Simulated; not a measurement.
Zr:
```cif
data_Zr3
_chemical_formula_sum 'Zr3'
_space_group_name_H-M_alt 'P6/mmm'
_space_group_IT_number 191
_space_group_name_Hall '-P 6 2'
_cell_length_a 5.03772
_cell_length_b 5.03772
_cell_length_c 3.15867
_cell_angle_alpha 90.000
_cell_angle_beta 90.000
_cell_angle_gamma 120.000
loop_
_atom_site_label
_atom_site_type_symbol
_atom_site_symmetry_multiplicity
_atom_site_Wyckoff_symbol
_atom_site_fract_x
_atom_site_fract_y
_atom_site_fract_z
_atom_site_occupancy
Zr1 Zr 1 a 0.00000 0.00000 0.00000 1
Zr2 Zr 2 d 0.33333 0.66667 0.50000 1
```

Relaxed with the unnamed program at the r²SCAN level (PAW). Indices refer to the conventional cell of P6/mmm, a = b = 5.038 Å, c = 3.159 Å, α = β = 90.00°, γ = 120.00°.

Task: Simulate the powder diffraction pattern (Cu Kα1, λ = 1.54056 Å; lines above 1 %) up to 2θ = 90°.

Result: Simulated powder pattern, Cu Kα1, λ = 1.54056 Å (kinematic, ideal powder, no thermal factors, no anomalous dispersion; the 30 strongest lines at most, above 1 %, up to 2θ = 90°):

| 2θ (°) | d (Å) | I/Imax (%) | hkl |
|---|---|---|---|
| 28.23 | 3.159 | 6.9 | (0001) |
| 35.04 | 2.559 | 93 | (1 0 -1 1) |
| 35.61 | 2.519 | 100 | (1 1 -2 0) |
| 46.05 | 1.969 | 11 | (1 1 -2 1) |
| 50.83 | 1.795 | 32 | (2 0 -2 1) |
| 58.38 | 1.579 | 7.8 | (0002) |
| 63.60 | 1.462 | 32 | (2 1 -3 1) |
| 63.97 | 1.454 | 18 | (3 0 -3 0) |
| 70.29 | 1.338 | 27 | (1 1 -2 2) |
| 71.34 | 1.321 | 2.8 | (3 0 -3 1) |
| 75.41 | 1.259 | 11 | (2 2 -4 0) |
| 82.36 | 1.170 | 2.0 | (2 2 -4 1) |
| 85.95 | 1.130 | 14 | (3 1 -4 1) |

This is a known high-pressure phase of the composition, computed here at zero pressure and temperature. The cell was relaxed with r²SCAN under the symmetry of its start; whether a distortion lowers the energy is not shown. No spin polarisation was allowed. Axis ratios of metals converge slowly with the k-mesh, so a and c are less sure than the volume.

Potentials: the earlier of the program's two PAW sets.
